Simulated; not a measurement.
## How far is this ZnO2 from the hull?

Method: DFT PBE, scalar-relativistic, plane waves, PAW. Settings: cutoff 420 eV, Γ-centred meshes spaced at most about 0.3 Å⁻¹, and about 0.25 Å⁻¹ or finer for metals (2π included), Gaussian smearing. Spin is collinear in cells that carry moments; the others ran without spin or lost their moments.

Formation energies are uncorrected and refer to the elements' standard structures at the same level (O₂ as a molecule).

These are static total energies at zero pressure. Weakly bound directions are ill-defined at this level, which has no dispersion term (ZnO2 P4/mmm). Another magnetic order may lie lower.

The competitors are the elements and 3 reference phases of this chemical system (from databases or known types: Zn5O12, ZnO, ZnO2), relaxed at the same level; other known phases may be missing.

The candidate was reached from: random cell.

```
Zn O
1.0
     4.01987    0.00000    0.00000
     0.00000    4.01987    0.00000
     0.00000    0.00000    8.21093
Zn O
2 4
Direct
  0.50000 0.50000 0.00000
  0.00000 0.00000 0.00000
  0.50000 0.00000 0.00000
  0.00000 0.50000 0.00000
  0.00000 0.00000 0.42546
  0.00000 0.00000 0.57454
```

Task: Into what would it decompose?

Result: Its formation energy is -0.705 eV/atom. The lowest competing mixture at this composition is this:

```tsv
phase	space group	source	share of atoms	ΔE_f (eV/atom)
O₂ gas	-	element	0.3333	0.000
ZnO	P6_3mc (No. 186)	Materials Project	0.6667	-1.424
```

The mixture lies at -0.949 eV/atom, and the candidate lies 0.24 eV/atom above it. The candidate matches no cell in the subsets of the Crystallography Open Database and the Materials Project at hand. Such a cell could exist only far from equilibrium. It holds O–O pairs (shortest 1.22 Å, as in O₂). It carries parallel moments up to 0.5 μB.
